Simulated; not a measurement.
# Frozen-phonon scan for Mg3Sb2 (A-La2O3 type, space group P-3m1)

Starting cell, Mg3Sb2 (A-La2O3 type, space group P-3m1):

```yaml
crystal:
  lattice:
    - [9.19183, 0.00000, 0.00000]
    - [-2.29796, 3.98018, 0.00000]
    - [0.00000, 0.00000, 7.27158]
  atoms:
    - { symbol: Sb, position: [0.16667, 0.66667, 0.22580] }
    - { symbol: Sb, position: [0.66667, 0.66667, 0.22580] }
    - { symbol: Sb, position: [0.33333, 0.33333, 0.77420] }
    - { symbol: Sb, position: [0.83333, 0.33333, 0.77420] }
    - { symbol: Mg, position: [0.00000, 0.00000, 0.00000] }
    - { symbol: Mg, position: [0.50000, 0.00000, 0.00000] }
    - { symbol: Mg, position: [0.16667, 0.66667, 0.63237] }
    - { symbol: Mg, position: [0.66667, 0.66667, 0.63237] }
    - { symbol: Mg, position: [0.33333, 0.33333, 0.36763] }
    - { symbol: Mg, position: [0.83333, 0.33333, 0.36763] }
```

The atoms are displaced by Q × the pattern below (from a DFPT mode at M = (0.5, 0.0, 0.0), largest move 1; Q in Å), at fixed cell. (q is in reciprocal vectors of the primitive cell; the cell shown is doubled to hold the pattern.)

```csv
atom,x,y,z
Sb1,-0.477,0.826,0.000
Sb2,0.477,-0.826,0.000
Sb3,-0.477,0.826,0.000
Sb4,0.477,-0.826,0.000
Mg7,-0.500,0.866,0.000
Mg8,0.500,-0.866,0.000
Mg9,-0.500,0.866,0.000
Mg10,0.500,-0.866,0.000
```

Atoms not listed stay in place.

Calculation: PBE (plane waves to 420 eV, PAW, scalar-relativistic). k mesh 6×12×7 (Γ-centred), Fermi-Dirac smearing 0.05 eV. E stands for the smeared free energy. Mg3Sb2 was relaxed with its symmetry unable to fall. Spin-orbit coupling is left out, though Sb is heavy. ΔE is measured from the undisplaced structure.

| Q (Å) | ΔE (meV/cell) | −dE/dQ from forces (eV/Å) |
|---|---|---|
| -0.180 | 26.0 | 0.360 |
| -0.150 | 16.7 | 0.265 |
| -0.120 | 9.9 | 0.188 |
| -0.090 | 5.3 | 0.126 |
| -0.060 | 2.2 | 0.077 |
| -0.030 | 0.5 | 0.036 |
| 0.000 | 0.0 | 0.000 |
| 0.030 | 0.5 | -0.036 |
| 0.060 | 2.2 | -0.077 |
| 0.090 | 5.3 | -0.126 |
| 0.120 | 9.9 | -0.188 |
| 0.150 | 16.7 | -0.265 |
| 0.180 | 26.0 | -0.360 |

What the scan shows:

```
Item                                                                                                                 Result
-----------------------------------------------------------  --------------------------------------------------------------
Energy at Q = 0.180 Å                                                                                         26.0 meV/cell
Space group of the distorted cell                                                       P2_1/c (No. 14), lowered from P-3m1
Symmetry of the curve                                                                         even: the same for both signs
Shape of the curve                                           a single well with its minimum at or next to zero displacement
Harmonic wavenumber from the curvature (finite differences)                                                         24 cm⁻¹
```

The 13 points together took roughly 30 core-minutes.

(A displaced cell: forces are minus the slopes of the energy, force constants its curvatures, and phonons follow from these.)
